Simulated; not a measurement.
Understanding FrI (space group P4/mmm, from a cell of CsI) from first principles

Level of theory: DFT, PBEsol, scalar-relativistic, no spin polarisation; plane waves to 600 eV with PAW datasets, Γ-centred 6×6×6 mesh, 0.05 eV Gaussian smearing; PAW files: the program's generated set soft_2.

This is a trial structure made by placing the elements on a prototype's sites, so it needn't be the stable form.

The relaxed structure (symmetry read at 0.01 Å). It takes space group P4/mmm (No. 123, tetragonal). Conventional cell: a = 4.566 Å, b = 4.566 Å, c = 4.592 Å, α = 90.00°, β = 90.00°, γ = 90.00°. Fr (site symmetry 4/mmm) is surrounded by 8 I at 3.96 Å. I (site symmetry 4/mmm) is surrounded by 8 Fr at 3.96 Å. (Shells end 15 % past the nearest neighbour.)

Results at this level of theory:

```
Volume                                                : 47.87 Å³/atom
Band gap                                              : 3.40 eV
Smallest direct gap                                   : 3.40 eV
Formation energy from the elements (0 K, uncorrected) : -1.50 eV/atom
Bulk modulus (Birch–Murnaghan)                        : 12.9 GPa
Pressure derivative B0′                               : 5.4
```

Formal charges Fr⁺, I⁻ balance and leave closed shells on every ion, so a band insulator is expected, and the gap is 3.40 eV.

It is direct, 3.40 eV. Within 0.6 eV of the edges the projected states are 98 % I 5p at the top of the valence band and 77 % Fr 7s at the bottom of the conduction band. The lowest excitation takes an electron from I back to Fr, as in ionic insulators.

Q: How stiff is it, in energy terms?

A: B0·V0 = 12.9 GPa × 47.88 Å³ = 3.84 eV/atom sets the scale: near the minimum ΔE ≈ ½ B0 V0 x², with x = V/V0 − 1, and a pressure of 0.13 GPa squeezes the volume by about 1 %. At the ends of the curve: x = −4.0 % predicts 3.1 meV/atom and the run gives 3.4; x = +4.0 % predicts 3.1 meV/atom and the run gives 2.8. The lopsidedness is anharmonic: atoms resist being pushed together more than being pulled apart.

Kohn–Sham gaps of semilocal functionals lie under measured ones, often by a third or more. No spin–orbit coupling, a notable omission for heavy elements.

Wall time of the runs with 2 atoms in the input, where recorded: PBEsol fixed-volume relaxation (4 runs), 8.6 to 9.2 s each; PBEsol single point, 17 s. They ran on 4 threads (processor not recorded). The times give a sense of scale, and aren't a controlled comparison. The program was a development build.
